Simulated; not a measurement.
A run. Input:

Input:
```yaml
crystal:
  lattice:
    - [0.0, 2.8479039908, 2.8479039908]
    - [2.8479039908, 0.0, 2.8479039908]
    - [2.8479039908, 2.8479039908, 0.0]
  atoms:
    - { symbol: Ca, position: [0.0, 0.0, 0.0] }
    - { symbol: S, position: [0.5, 0.5, 0.5] }
kpoints:
  mp_grid: { grid: [7, 7, 7] }
hamiltonian:
  xc: r2scan
  pseudopotentials: { kind: paw }
scf:
  occupations: { method: fixed }
output:
  optics: { e_range: [0.0, 15.0], de: 0.05, sigma: 0.1, bands: { spectra_wanted_up_to: 12 eV } }
```

Output (shortened):

```
output.optics: the spectra are integrated over the Brillouin zone by k·p interpolation around the k-points, where levels, occupations, output.optics.sigma and …
Pseudopotential: Ca, paw, valence charge 10
Pseudopotential: S, paw, valence charge 6
Functional definition: r2SCAN
Crystal: 2 atoms, lattice volume = 46.196 Å³
Basis set: ecut = 500 eV, 1211 PW (Γ), exchange–correlation on 120×120×120 points (64 copies of the dense FFT grid, shifted against one another)
Bands: 12, of which v1, the nominal top of the filled ones, is band 8 counted from 1 (7 counted from 0)
Symmetry: 48 space group operations
Space group: Fm-3m (ITA 225), of the structure as read, at distance tolerance 3.6e-5 Å
k-points: 20 of 343
SCF iter   1: F=—  HF=-2732.366118 eV  |F-HF|=—  |Δ(HF+E_count)|=         —  Δρ=5.29e-3  dr2=1.11e-2  dr2_τ=8.13e-3  ethr=1.77e-3  ⟨swp⟩=4.4  Hψ=1351  notcnv=0  defer=23
preconditioner: auto → none
SCF iter   2: F=—  HF=-2732.411146 eV  |F-HF|=—  |Δ(HF+E_count)|=   4.50e-2  Δρ=2.17e-3  dr2=1.09e-3  dr2_τ=1.30e-4  ethr=6.93e-5  ⟨swp⟩=3.0  Hψ=634  notcnv=0  defer=31
SCF iter   3: F=—  HF=-2732.411322 eV  |F-HF|=—  |Δ(HF+E_count)|=   1.77e-4  Δρ=7.36e-4  dr2=1.41e-4  dr2_τ=1.88e-5  ethr=6.83e-6  ⟨swp⟩=3.0  Hψ=421  notcnv=0  defer=36
SCF iter   4: F=—  HF=-2732.411364 eV  |F-HF|=—  |Δ(HF+E_count)|=   4.15e-5  Δρ=1.19e-4  dr2=5.37e-6  dr2_τ=1.49e-6  ethr=8.81e-7  ⟨swp⟩=2.6  Hψ=377  notcnv=0  defer=36
SCF iter   5: F=—  HF=-2732.411367 eV  |F-HF|=—  |Δ(HF+E_count)|=   2.85e-6  Δρ=2.02e-5  dr2=6.00e-8  dr2_τ=1.84e-8  ethr=3.36e-8  ⟨swp⟩=2.0  Hψ=315  notcnv=0  defer=5
SCF iter   6: F=—  HF=-2732.411366 eV  |F-HF|=—  |Δ(HF+E_count)|=   1.02e-6  Δρ=2.51e-6  dr2=2.21e-9  dr2_τ=1.61e-10  ethr=3.75e-10  ⟨swp⟩=2.2  Hψ=395  notcnv=0  defer=5
SCF iter   7: F=—  HF=-2732.411366 eV  |F-HF|=—  |Δ(HF+E_count)|=  3.17e-10  Δρ=3.06e-7  dr2=7.65e-11  dr2_τ=1.99e-12  ethr=1.38e-11  ⟨swp⟩=1.8  Hψ=301  notcnv=0  defer=5
SCF iter   8: F=-2732.411366 eV  HF=-2732.411366 eV  |F-HF|=4.55e-13  |Δ(HF+E_count)|=  8.64e-12  Δρ=3.83e-8  dr2=7.20e-13  dr2_τ=8.75e-14  ethr=1.00e-12  ⟨swp⟩=5.7  Hψ=1144  notcnv=0
SCF 1 converged in 8 iterations: F = -2732.411366 eV  dr2 = 7.20e-13
NSCF: frozen V_eff on 20 k-points
Optics k sum: 0 of 20 k-points
Optics k sum: 1 of 20 k-points
Optics k sum: 2 of 20 k-points
Optics k sum: 3 of 20 k-points
Optics k sum: 4 of 20 k-points
Optics k sum: 5 of 20 k-points
Optics k sum: 6 of 20 k-points
Optics k sum: 7 of 20 k-points
Optics k sum: 8 of 20 k-points
Optics k sum: 9 of 20 k-points
Optics k sum: 10 of 20 k-points
Optics k sum: 11 of 20 k-points
Optics k sum: 12 of 20 k-points
Optics k sum: 13 of 20 k-points
Optics k sum: 14 of 20 k-points
Optics k sum: 15 of 20 k-points
Optics k sum: 16 of 20 k-points
Optics k sum: 17 of 20 k-points
Optics k sum: 18 of 20 k-points
Optics k sum: 19 of 20 k-points
Optics k sum: 20 of 20 k-points
Optics k sum: 0 of 20 k-points
Optics k sum: 1 of 20 k-points
Optics k sum: 2 of 20 k-points
Optics k sum: 3 of 20 k-points
Optics k sum: 4 of 20 k-points
Optics k sum: 5 of 20 k-points
Optics k sum: 6 of 20 k-points
Optics k sum: 7 of 20 k-points
Optics k sum: 8 of 20 k-points
Optics k sum: 9 of 20 k-points
Optics k sum: 10 of 20 k-points
Optics k sum: 11 of 20 k-points
Optics k sum: 12 of 20 k-points
Optics k sum: 13 of 20 k-points
Optics k sum: 14 of 20 k-points
Optics k sum: 15 of 20 k-points
Optics k sum: 16 of 20 k-points
Optics k sum: 17 of 20 k-points
Optics k sum: 18 of 20 k-points
Optics k sum: 19 of 20 k-points
Optics k sum: 20 of 20 k-points
NSCF: frozen V_eff on 1 k-points
NSCF: frozen V_eff on 1 k-points
NSCF: frozen V_eff on 1 k-points
NSCF: frozen V_eff on 1 k-points
output.optics: what the bands over the 22 summed would add to eps1, eps2 and the energy-loss function is held between a lower and an upper bound (7 Lanczos …
SCF converged after 8 iterations
Free energy (F): -2732.411366 eV
Harris-Foulkes:  -2732.411366 eV  (|F-HF|=4.55e-13)
Internal energy: -2732.411366 eV  (E = F + TS)
E sigma→0 (E₀):  -2732.411366 eV
Fermi energy:    5.723662 eV
--- Per-component energies (eV) ---
  E_band       = -146.414048
  E_kinetic    = 386.132559
  E_local      = -821.769343  (includes V_loc(G=0)·N_el)
  E_nonlocal   = 91.024327
  E_hartree    = 269.463228
  E_xc         = -230.162497
  E_vxc        = -290.480261  (∫ρ·V_xc dr)
  E_paw        = -1473.279820  (= ΣΔE_a)
  E_vpaw       = -66.304009  (= ΣTr[D̂ρ^β])
  E_aug_tail   = -0.000003  (compensation charges beyond the density's cutoff)
  E_vtau       = 16.056234  (kinetic-family band-sum trace: ∫τ·v_τ [+ j·A + Jᵃ·Aᵃ] dr)
  E_ewald      = -953.489384
  E_core_change = -0.330432  (= ΣΔE_core)
  E_smearing   =  0.000000  (= −TS)
  E_closure    = 0.000000  (closes the sum)
  Σ components = -2732.411366   (vs F -2732.411366, Δ=0.00e0)
  [band-id]    e_kinetic+e_local+e_nonlocal+2·e_hartree+e_vxc+e_vpaw+e_augmentation_tail+e_vtau = -146.414039   (vs E_band -146.414048, Δ=8.69e-6)
--- Band table (eV; the first three rows and the last of 20) ---
  k-point 0: bands = ["-35.0111", "-15.1077", "-15.1077", "-15.1077", "-6.0669", "5.7237", "5.7237", "5.7237", "10.3845", "10.3845", "10.3845", "10.6484"]
  k-point 1: bands = ["-35.0090", "-15.1405", "-15.1100", "-15.1100", "-5.9248", "4.9265", "5.4457", "5.4457", "10.4184", "10.6890", "10.6890", "11.5591"]
  k-point 2: bands = ["-35.0043", "-15.2124", "-15.1151", "-15.1151", "-5.5849", "3.6060", "4.9427", "4.9427", "10.6395", "11.4481", "11.4481", "12.8326"]
  k-point 19: bands = ["-34.9967", "-15.1991", "-15.1968", "-15.1518", "-5.3056", "3.7592", "3.8226", "4.4296", "10.6372", "11.6230", "12.5429", "12.8811"]
```

Cost: roughly 16 core-seconds on shared cores.

Symmetry was held in the r²SCAN relaxation; phonons on a q-mesh show no instability.

Potentials: the later of the program's two PAW sets.

The program is a plane-wave DFT code.
